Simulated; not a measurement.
According to plane-wave PAW PBEsol, GaMo2N in the hexagonal phase (P6_3/mmc; Ga on 2d, Mo on 4f, N on 2a) relaxes to a = 2.846 Å, c = 14.247 Å. Ga has 12 nearest neighbours from 2.75 Å (anticuboctahedral); N has 6 nearest neighbours from 2.13 Å (octahedral). Its formation energy from the elements is -0.26 eV/atom, with no fitted shifts.

Electronic character: metallic (no gap). The magnetic state found is non-magnetic (starting moments vanished).

The relaxed-ion elastic constants in GPa are C11 = 262, C12 = 225, C13 = 200, C33 = 393, C44 = 103. The elastic constants imply a Debye temperature near 338 K.

The start of the workflow was typed in or built on a structure type; neither database checked (COD, Materials Project) lists it. Whether it is the stable phase at ambient conditions was not checked. The PBEsol relaxation kept the symmetry of its start; whether a distortion lowers the energy is not shown. The workflow began spin-polarised and lost its moments. As this level gives no gap, shear constants depend on the k-mesh and smearing (Fermi–Dirac, 0.1 eV here). The references are the lowest solids computed at this level, not always the standard phases (solids in place of the gases). Spin–orbit coupling is left out wherever it is not named.

Potentials: the earlier of the program's two PAW sets. The files were generated under PBE; for other functionals the program regenerates the frozen cores, and for LDA and PBEsol the local potential too.
